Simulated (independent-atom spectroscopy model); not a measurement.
**X-ray reflectivity of Zr / Si**

Model calculation of the specular X-ray reflectivity by Parratt recursion with Névot-Croce roughness and Henke factors; no beam divergence or background; θ is the grazing angle of incidence, not 2θ. Photon energy 6930.3 eV; layers from the top.

```
layer  density (g/cm³)  thickness (nm)  roughness of its top (nm)
   Zr             5.58            2.12                       0.71
   Si             2.33       substrate                       0.45
```

```tsv
θ (°)	log₁₀ R
0.1	-0.02
0.15	-0.03
0.2	-0.05
0.25	-0.11
0.3	-0.80
0.35	-1.14
0.4	-1.37
0.45	-1.55
0.5	-1.71
0.55	-1.84
0.6	-1.96
0.65	-2.08
0.7	-2.19
0.75	-2.29
0.8	-2.39
0.85	-2.49
0.9	-2.59
0.95	-2.69
1	-2.78
1.05	-2.88
1.1	-2.98
1.15	-3.08
1.2	-3.17
1.25	-3.28
1.3	-3.38
1.35	-3.48
1.4	-3.59
1.45	-3.70
1.5	-3.81
1.55	-3.93
1.6	-4.04
1.65	-4.17
1.7	-4.29
1.75	-4.42
1.8	-4.56
1.85	-4.70
1.9	-4.85
1.95	-5.00
2	-5.16
2.05	-5.32
2.1	-5.50
2.15	-5.67
2.2	-5.85
2.25	-6.02
2.3	-6.17
2.35	-6.29
2.4	-6.37
2.45	-6.42
2.5	-6.43
2.55	-6.43
2.6	-6.43
2.65	-6.43
2.7	-6.43
2.75	-6.44
2.8	-6.45
2.85	-6.47
2.9	-6.50
2.95	-6.53
3	-6.57
3.05	-6.62
```

The reflectivity stays below one half from 0.3° on. Away from its ends the grid shows no minima deeper than 0.02 in log₁₀ R, and log₁₀ R is -6.6 at 3.05°.
